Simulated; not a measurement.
Relaxed-ion elastic tensor of Ag (hcp (Mg type), P6_3/mmc) in GPa (Voigt order), plane-wave PAW PBEsol; density 10.73 g/cm³, 16.69 Å³ per atom.

```
 166   103  81.9   0.0   0.0   0.0
 103   166  81.9   0.0   0.0   0.0
81.9  81.9   196   0.0   0.0   0.0
 0.0   0.0   0.0  31.8   0.0   0.0
 0.0   0.0   0.0   0.0  31.8   0.0
 0.0   0.0   0.0   0.0   0.0  31.2
```

Q: Is the crystal mechanically stable?

A: Yes: the smallest eigenvalue of C is 31.2 GPa.

Q: Work out the Voigt, Reuss and Hill averages.

A: K_V = 118, K_R = 118, K_H = 118; G_V = 36.3, G_R = 34.5, G_H = 35.4 GPa.

Q: Give Young's modulus, Poisson's ratio, Pugh's ratio and the universal anisotropy index.

A: E = 9KG/(3K + G) = 96.5 GPa; ν = 0.36; K/G = 3.33 (ductile by the Pugh limit of 1.75); A_U = 5G_V/G_R + K_V/K_R − 6 = 0.27.

Q: Estimate the sound speeds and the Debye temperature.

A: v_l = √((K + 4G/3)/ρ) = 3920 m/s, v_t = √(G/ρ) = 1820 m/s, mean 2050 m/s; Θ = (h/k)(3n/4πV)^(1/3) v_m = 238 K.

Q: Solve the Christoffel equation for the three sound speeds along x, y, z.

A: Eigenvalues of C_ijkl n_j n_l equal ρv². In km/s, slowest first: x 1.70, 1.72, 3.93; y 1.70, 1.72, 3.93; z 1.72, 1.72, 4.27.

Q: How much does each axis shrink under pressure?

A: Linear compressibilities β_i = Σ_j S_ij (j = 1 to 3): x 2.9, y 2.9, z 2.7 per TPa.

The workflow started from a Materials Project entry (that database holds measured and hypothetical structures alike); the Crystallography Open Database files this formula in space group No. 194, but the cells were not matched. It is not the phase usual at ambient conditions (space group No. 225). The cell was relaxed with PBEsol under the symmetry of its start; whether a distortion lowers the energy is not shown. No spin polarisation was allowed. As this level gives no gap, shear constants depend on the k-mesh and smearing (Fermi–Dirac, 0.1 eV here). On the denser mesh and wider smearing of the elastic run this cell carries a stress of 0.5 GPa.

Potentials: the earlier of the program's two PAW sets. The files were generated under PBE; for other functionals the program regenerates the frozen cores, and for LDA and PBEsol the local potential too.
